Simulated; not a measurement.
Na₃BrO (anti-perovskite, Pm-3m) at seven volumes, plane-wave PAW r²SCAN, scaled uniformly. One row is withheld.

| V (Å³/atom) | P (GPa) | gap on the k-mesh (eV) |
|---|---|---|
| 16.978 | 4.21 | 2.96 |
| 17.537 | 2.58 | 2.84 |
| 18.097 | 1.19 | 2.72 |
| 18.657 | 0.01 | 2.61 |
| 19.216 | ? | ? |
| 19.776 | -1.83 | 2.42 |
| 20.336 | -2.56 | 2.34 |

Problem. Fit the shown pressures and predict the withheld one.

Solution. Third-order Birch–Murnaghan: P = (3/2)B₀(x^(7/2) − x^(5/2))[1 + (3/4)(B′ − 4)(x − 1)] with x = (V₀/V)^(2/3). Least squares on the six rows gives V₀ = 18.664 Å³/atom, B₀ = 36.03 GPa, B′ = 4.43. At V = 19.216, x = 0.9808 and P = -0.98 GPa. The run itself gave -0.99 GPa.

Problem. Do the same for the gap.

Solution. A parabola in y = ln(V/V₀) gives E_g = 2.61 + (-3.4)y + (3)y² eV; at y = 0.0291 that is 2.51 eV. The run gave 2.51 eV.

The workflow started from a Materials Project entry (that database holds measured and hypothetical structures alike); the Crystallography Open Database copy checked does not list it. Its standing as an ambient phase is unchecked. The cell was relaxed with r²SCAN under the symmetry of its start; whether a distortion lowers the energy is not shown. Spin–orbit coupling is left out wherever it is not named.

Potentials: the later of the program's two PAW sets.
